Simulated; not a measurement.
The computed numbers are results of PBEsol, scalar-relativistic (no spin polarisation) in a plane-wave PAW code at 600 eV, 6×6×6 k-mesh, Gaussian smearing of 0.05 eV. The datasets are the program's generated set soft_2.

A compound XMg has these computed properties.

* Space group: Fd-3m (No. 227)
* Conventional cell: a = 8.480 Å, b = 8.480 Å, c = 8.480 Å, α = 90.00°, β = 90.00°, γ = 90.00°
* Volume: 38.11 Å³/atom
* Band gap: zero (metallic)
* Density of states at the Fermi level: about 0.2 states/(eV·atom)
* Formation energy from the elements (0 K, uncorrected): 0.09 eV/atom (unstable against the elements)
* Bulk modulus (Birch–Murnaghan): 19.0 GPa

Sites: X on 8a, Mg on 8b.

Which element is X?
A. Th
B. Ra
C. Fr
D. Ac

B. X is Ra, so the compound is RaMg.

This is a trial structure made by placing the elements on a prototype's sites, so it needn't be the stable form.

No spin–orbit coupling, a notable omission for heavy elements.

Timing: 5 of the runs behind this (PBEsol single point; inputs of 4 atoms) took 2.5 to 10 s of wall time each (median 2.8 s), on 4 threads (processor not recorded). The program was a development build.
